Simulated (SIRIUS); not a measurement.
A self-consistent single point of SnSe (Pnma, 8 atoms in the cell; from Materials Project mp-691, changed as shown).

```
SnSe
1.0
   11.43117     0.00000     0.00000
    0.00000     4.04373     0.00000
    0.00000     0.00000     4.60689
Sn Se
4 4
Cartesian
  7.07349   3.03279   1.73473
  4.35768   1.01093   2.87217
 10.07326   1.01093   4.03817
  1.35791   3.03279   0.56872
  1.69810   1.01093   2.34574
  9.73307   3.03279   2.26115
  4.01749   3.03279   0.04229
  7.41369   1.01093   4.56460
```

Computed with LDA (PW92), GBRV LDA ultrasoft pseudopotentials (plane waves; SIRIUS).

SIRIUS settings:

```
key                                                                   value
--------------------------------------  -----------------------------------
parameters.ngridk                                                     2 4 4
parameters.xc_functionals                           [XC_LDA_X, XC_LDA_C_PW]
parameters.gk_cutoff                                           6.325 1/bohr
parameters.pw_cutoff                                          14.143 1/bohr
parameters.smearing                                             fermi_dirac
parameters.smearing_width                                     0.00183747 Ha
potentials                              GBRV LDA ultrasoft pseudopotentials
parameters.electronic_structure_method                      pseudopotential
parameters.num_bands                                                     48
parameters.num_mag_dims                                                   0
parameters.num_dft_iter                                                 100
parameters.energy_tol                                              1e-07 Ha
parameters.density_tol                                                1e-06
mixer.type                                                         anderson
mixer.beta                                                              0.5
mixer.use_hartree                                                     false
```

Results:

| Item | Value |
|---|---|
| Number of valence electrons | 80 |
| Number of bands | 48 |
| Number of k-points after the program's reduction | 18 |
| Number of plane waves (most at a k-point) | 6180 |
| Number of SCF iterations | 35 |
| FFT grid | 100 × 40 × 45 |
| Free energy E − TS | -11002.3687 eV |
| Gap on the k-point mesh | 0.98 eV |
| Pressure | -0.04 GPa |
| Largest force (vector length) | 0.360 eV/Å |

Forces (eV/Å):
| atom | Fx | Fy | Fz |
|---|---|---|---|
| Sn1 | -0.253 | 0.000 | 0.257 |
| Sn2 | 0.253 | 0.000 | -0.257 |
| Sn3 | 0.253 | 0.000 | 0.257 |
| Sn4 | -0.253 | 0.000 | -0.257 |
| Se5 | -0.222 | 0.000 | 0.264 |
| Se6 | 0.222 | 0.000 | -0.264 |
| Se7 | 0.222 | 0.000 | 0.264 |
| Se8 | -0.222 | 0.000 | -0.264 |

Stress (GPa, positive for compression):
```
 0.19   0.00   0.00
 0.00   0.56   0.00
 0.00   0.00  -0.86
```

The gap is read on the k-point mesh of the run and can differ from the gap over the whole zone at this level.

For comparison: a first run was changed to give this one (lattice scaled by 0.98), and from it to this one the free energy falls by 16.2 meV/atom, the pressure goes from -3.04 to -0.04 GPa, the largest force goes from 0.067 to 0.360 eV/Å and the gap on the mesh goes from 1.094 to 0.980 eV.

The structure comes from a collection of computed structures, made at another level of theory; the collection holds predicted forms beside known ones.

Cost on one core: roughly 6 core-minutes.
